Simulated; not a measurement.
Consider the following.

SrTiS2:
```
CELL_PARAMETERS angstrom
      3.67882     0.00000     0.00000
     -1.83941     3.18595     0.00000
      0.00000     0.00000     6.74876
ATOMIC_POSITIONS crystal
  S  0.66667 0.33333 0.79416
  Ti 0.00000 0.00000 0.00000
  S  0.33333 0.66667 0.20584
  Sr 0.00000 0.00000 0.50000
```

This is the PBE+D3(BJ)-relaxed structure.

### Question
All from PBE+D3(BJ) (plane waves, PAW), unless another level is named. Estimate the electronic character.

### Answer
metallic (no gap).

### Question
Predict the formation energy from the elements (no fitted shifts).

### Answer
-1.57 eV/atom.

### Question
Next, the density of states at the Fermi level?

### Answer
0.69 states/eV per atom (mean over ±0.08 eV).

### Question
Next, the gap with spin–orbit coupling?

### Answer
none (metallic).

Space group P-3m1. The cell is a constructed one: a structure type filled with these elements; neither database checked (COD, Materials Project) lists it. Its standing as an ambient phase is unchecked. The cell was relaxed with PBE+D3(BJ) under the symmetry of its start; of distortions, only those at the zone centre were tested. No spin polarisation was allowed. The references are the lowest solids computed at this level, not always the standard phases. Spin–orbit coupling is left out wherever it is not named.

Potentials: the later of the program's two PAW sets.
